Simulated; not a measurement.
**Ho2O3: a bulk modulus from differences**

The cell was found from a structure generator's guess, not taken from experiment.

All numbers below come from an electronic-structure code, DFT PBE, scalar-relativistic, plane waves, PAW, and for the lanthanide a 4f-in-core norm-conserving potential. The final run on the 5-atom cell used 690 eV, a Γ-centred 6×6×4 mesh, 0.02 eV smearing and no spin polarisation.

Space group P-3m1 (No. 164). a = 3.640 Å, b = 3.640 Å, c = 5.851 Å, α = 90.00°, β = 90.00°, γ = 120.00°
```json
{"atom": "Ho", "site": "2d", "symmetry": "3m.", "x": "0.6667", "y": "0.3333", "z": "0.7491"}
{"atom": "O", "site": "2d", "symmetry": "3m.", "x": "0.6667", "y": "0.3333", "z": "0.3545"}
{"atom": "O", "site": "1a", "symmetry": "-3m.", "x": "0.0000", "y": "0.0000", "z": "0.0000"}
```

The cell was set to several volumes, with shape and atoms relaxed at each where symmetry leaves them free. Pressure is positive in compression, and energies count from the lowest row.

| row | V (Å³/atom) | P (GPa) | ΔE (meV/atom) | gap on mesh (eV) |
| --- | --- | --- | --- | --- |
| 1 | 11.817 | 23.13 | 104.6 | 4.45 |
| 2 | 12.220 | 15.96 | 55.7 | 4.42 |
| 3 | 12.622 | ? | ? | ? |
| 4 | 13.025 | 4.54 | 5.6 | 4.34 |
| 5 | 13.428 | 0.01 | 0.0 | 4.28 |
| 6 | 13.831 | -3.89 | 5.0 | 4.11 |
| 7 | 14.234 | -7.22 | 19.1 | 3.92 |
| 8 | 14.771 | -10.97 | 49.8 | 3.70 |

Question: Find B = −V·ΔP/ΔV from rows 4 and 6 and from rows 1 and 2, and from the two its slope B′ and its value B0 at zero pressure.

Answer: Rows 4 and 6 give −(13.025 + 13.831)/2 × (-3.89 − (4.54))/(13.831 − 13.025) = 140.4 GPa at a mean pressure of 0.32 GPa. Rows 1 and 2 give −(11.817 + 12.220)/2 × (15.96 − (23.13))/(12.220 − 11.817) = 213.8 GPa at a mean pressure of 19.55 GPa. So B′ = (213.8 − 140.4)/(19.55 − (0.32)) = 3.82 and B0 = 140.4 − 3.82 × (0.32) = 139.2 GPa. A third-order Birch–Murnaghan fit to all the energies gives B0 = 139.7 GPa and B′ = 4.0.

Question: Estimate the pressure and energy of row 3.

Answer: From row 5, V0 = 13.428 × (1 + (0.01)/139.2) = 13.429 Å³/atom. Murnaghan's form P = (B0/B′)·[(V0/V)^B′ − 1] gives (139.2/3.82) × [(13.429/12.622)^3.82 − 1] = 9.73 GPa; the computed pressure is 9.82 GPa, so the estimate is off by -0.09 GPa. The work of compression from row 4, with the mean of the two pressures, gives ΔE = 5.6 + (9.73 + 4.54)/2 × (13.025 − 12.622)/160.2 × 1000 = 23.5 meV/atom (1 eV/Å³ = 160.2 GPa); the computed value is 23.5 meV/atom.

Question: Fit the gap against pressure through the other rows and estimate it at the computed pressure of row 3.

Answer: Over the 7 rows the mean pressure is 3.0800 GPa and the mean gap is 4.174 eV. The sums of products of deviations are S_xx = 931.5 and S_xy = 18.34, so the slope is 18.34/931.5 = 0.01969 (r = 0.88, rms misfit 0.12 eV). At 9.82 GPa the line gives 4.174 + (0.01969) × (9.82 − 3.0800) = 4.31 eV. The computed value is 4.38 eV, so the line is off by -0.07 eV, less than the largest miss among the fitted rows (0.20 eV). The rows follow a line poorly: the gap bends, or the lowest transition changes along the series.

Kohn–Sham gaps at this level usually fall short of measured ones. All volumes keep the k mesh of the relaxed cell. A later test with randomly moved atoms came back to the same energy, though modes that don't fit the test's cell weren't probed.

The lanthanide is trivalent by construction, without f bands, f moments or other valences.

Wall time of the runs with 5 atoms in the input, where recorded: PBE cell relaxation (2 runs), 8.5 to 23 s each; PBE fixed-volume relaxation (7 runs), 28 to 37 s each. They ran on one thread of Arm Neoverse V1. Launch command: `dft run input.yaml --threads 1 --pin off --max-ram 2816MiB --backend cpu --events-out ev --progress --plain --runs-dir out`. Each time covers all that its run computed. The hosts were shared, so the times are rough. The program was a development build.
